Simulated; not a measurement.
**Question.** Each is relaxed and computed with DFT-r²SCAN with PAW potentials. Which is the only one with a gap?
A. Si2Mo, Fddd (Si on 16f, Mo on 8a)
B. YTiSi, P4/nmm (Y on 2c, Ti on 2a, Si on 2c)
C. SiO2, rutile
D. LaSi3Ru, I4mm (La on 2a, Si on 2a, Si on 4b, Ru on 2a)

**Answer.** C, SiO2, rutile. SiO2: gap 6.51 eV (direct); YTiSi: metal; Si2Mo: metal; LaSi3Ru: metal. Spin orders computed, not proven ground states: YTiSi, P4/nmm (Y on 2c, Ti on 2a, Si on 2c) ferromagnetic. Constructed cells (a structure type filled with these elements, in neither database checked): Si2Mo, Fddd (Si on 16f, Mo on 8a). Not the usual ambient phase: SiO2, rutile; Si2Mo, Fddd (Si on 16f, Mo on 8a). Standing as an ambient phase not checked: YTiSi, P4/nmm (Y on 2c, Ti on 2a, Si on 2c); LaSi3Ru, I4mm (La on 2a, Si on 2a, Si on 4b, Ru on 2a). All cells were relaxed under the symmetry of their starts (and spin orders); stability against distortions was not tested throughout. Rows with no word on spin ran without spin polarisation. Spin–orbit coupling is left out wherever it is not named.

Potentials: the later of the program's two PAW sets.
